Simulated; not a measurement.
A starting guess for Pt:

```
CELL_PARAMETERS angstrom
      0.00000     1.96000     1.96000
      1.96000     0.00000     1.96000
      1.96000     1.96000     0.00000
ATOMIC_POSITIONS crystal
  Pt 0.00000 0.00000 0.00000
```

**Question.** What pressure does PBE+D3(BJ) in a plane-wave PAW code find here?

**Answer.** 1.7 GPa.

**Question.** Cell and atoms are relaxed under the start's symmetry. What changes?

**Answer.** The volume grows by 0.6 % and the energy changes by 0 meV/atom; space group Fm-3m. Structure at the end of this relaxation, on a 14×14×14 k-mesh:
```
CELL_PARAMETERS angstrom
      0.00000     1.96400     1.96400
      1.96400     0.00000     1.96400
      1.96400     1.96400     0.00000
ATOMIC_POSITIONS crystal
  Pt 0.00000 0.00000 0.00000
```

The PBE+D3(BJ) relaxation kept the symmetry of its start. No spin polarisation was allowed. The pairwise dispersion correction was not fitted to metals. Scalar-relativistic: spin–orbit coupling is off unless named, which matters more the heavier the elements.

Potentials: the later of the program's two PAW sets.
